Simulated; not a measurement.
NbN:
```cif
data_N2Nb2
_chemical_formula_sum 'Nb2 N2'
_space_group_name_H-M_alt 'P63/mmc'
_space_group_IT_number 194
_space_group_name_Hall '-P 6c 2c'
_cell_length_a 2.93425
_cell_length_b 2.93425
_cell_length_c 5.86111
_cell_angle_alpha 90.000
_cell_angle_beta 90.000
_cell_angle_gamma 120.000
loop_
_atom_site_label
_atom_site_type_symbol
_atom_site_symmetry_multiplicity
_atom_site_Wyckoff_symbol
_atom_site_fract_x
_atom_site_fract_y
_atom_site_fract_z
_atom_site_occupancy
Nb1 Nb 2 a 0.00000 0.00000 0.00000 1
N1 N 2 d 0.66667 0.33333 0.25000 1
```

Relaxed at zero pressure with plane-wave PAW PBE.

### Question
The volume is raised by 9 % and shape and atoms relax at that volume. What pressure results, and how do the axes share the change?

### Answer
-21.6 GPa; a 3.2 %, b 3.2 %, c 2.3 %; the energy rises by 72 meV/atom.

### Question
Give the new structure.

### Answer

Space group P6₃/mmc (No. 194); a = b = 3.030 Å, c = 5.993 Å, α = β = 90.00°, γ = 120.00°

```csv
atom,site,symmetry,x,y,z
Nb,2a,-3m.,0.0000,0.0000,0.0000
N,2d,-6m2,0.6667,0.3333,0.2500
```

The phase is kept; no other phase was compared at this pressure.

Space group P6_3/mmc (NiAs type). The workflow started from a Materials Project entry (that database holds measured and hypothetical structures alike); the Crystallography Open Database files this formula in space group No. 194, but the cells were not matched. It is not the phase usual at ambient conditions (space group No. 225). The cell was relaxed with PBE under the symmetry of its start; its stability against distortions is not shown here. No spin polarisation was allowed.

Potentials: the later of the program's two PAW sets.
